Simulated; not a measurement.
# ZnF: balancing the decomposition

Computed with an electronic-structure code, DFT PBE, scalar-relativistic, plane waves, PAW. Settings: cutoff 420 eV, Γ-centred meshes spaced at most about 0.3 Å⁻¹, and about 0.25 Å⁻¹ or finer for metals (2π included), Gaussian smearing. No spin polarisation.

Formation energies are uncorrected and refer to the elements' standard structures at the same level (F₂ as a molecule).

These are static total energies at zero pressure. Weakly bound directions are ill-defined at this level, which has no dispersion term (ZnF Cm). In ZnF Cm an odd number of electrons in the primitive cell allows no gap without spin; a larger cell or a magnetic state could open one.

A trial structure of ZnF (reached from: VPt type (P4/mmm) distorted into a subgroup; relaxed: space group Cm (No. 8), a = 5.124 Å, b = 2.959 Å, c = 4.790 Å, β = 109.9°) has a formation energy of -1.239 eV/atom. At its composition the lowest mixture among the elements and 1 reference phase computed alike (others may be missing) consists of these:

| phase | source | ΔE_f (eV/atom) |
| --- | --- | --- |
| Zn (solid) | element | -0.004 |
| ZnF2 (P4_2/mnm) | Materials Project | -2.293 |

The lowest database cell of Zn (-0.004) lies slightly below the reference, hence the non-zero entry.

Task: Write the balanced decomposition and find its energy per atom, per formula unit and per mole of formula units.

Result: Balancing Zn and F gives 2 ZnF → Zn + ZnF2. The left side holds 4 atoms, and the products take 1/4 (Zn) and 3/4 (ZnF2) of them. The mixture therefore lies at 1/4 × (-0.004) + 3/4 × (-2.293) = -1.721 eV/atom. The reaction energy is -1.721 − (-1.239) = -0.482 eV/atom. Times 2 atoms that is -0.964 eV per ZnF, and times 96.485 it is -93 kJ per mole of ZnF. Decomposition is downhill, so the trial structure is unstable against this mixture.
